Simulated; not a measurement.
**LiTl: computed property card**

LiTl:
```cif
data_LiTl
_chemical_formula_sum 'Tl1 Li1'
_space_group_name_H-M_alt 'Pm-3m'
_space_group_IT_number 221
_space_group_name_Hall '-P 4 2 3'
_cell_length_a 3.45308
_cell_length_b 3.45308
_cell_length_c 3.45308
_cell_angle_alpha 90.000
_cell_angle_beta 90.000
_cell_angle_gamma 90.000
loop_
_atom_site_label
_atom_site_type_symbol
_atom_site_symmetry_multiplicity
_atom_site_Wyckoff_symbol
_atom_site_fract_x
_atom_site_fract_y
_atom_site_fract_z
_atom_site_occupancy
Tl1 Tl 1 b 0.50000 0.50000 0.50000 1
Li1 Li 1 a 0.00000 0.00000 0.00000 1
```

Space group Pm-3m (No. 221), CsCl type; conventional cell a = b = c = 3.4531 Å, α = β = γ = 90.00°.

Method: the unnamed program at the r²SCAN level (PAW). The cell and atoms are relaxed at this level. Other levels are named where they apply.

**Cell and energy**

Volume per atom: 20.59 Å³
Density: 8.52 g/cm³
Formation energy from the elements (no fitted shifts): -0.24 eV/atom

**Electronic structure**

- Electronic character: metallic (no gap)
- Density of states at the Fermi level: 0.33 states/eV per atom (mean over ±0.08 eV)
- Gap with spin–orbit coupling: none (metallic)

**Mechanics**

Bulk modulus (Birch–Murnaghan fit): 30.9 GPa
Pressure derivative B′: 4.7

**Charges**

* **Bader charges**: Tl -0.86, Li +0.86 e

The workflow started from an entry of the Crystallography Open Database (COD). Its standing as an ambient phase is unchecked. The cell was relaxed with r²SCAN under the symmetry of its start; its stability against distortions is not shown here. The references are the lowest solids computed at this level, not always the standard phases. Spin–orbit coupling is left out wherever it is not named.

Potentials: the later of the program's two PAW sets.
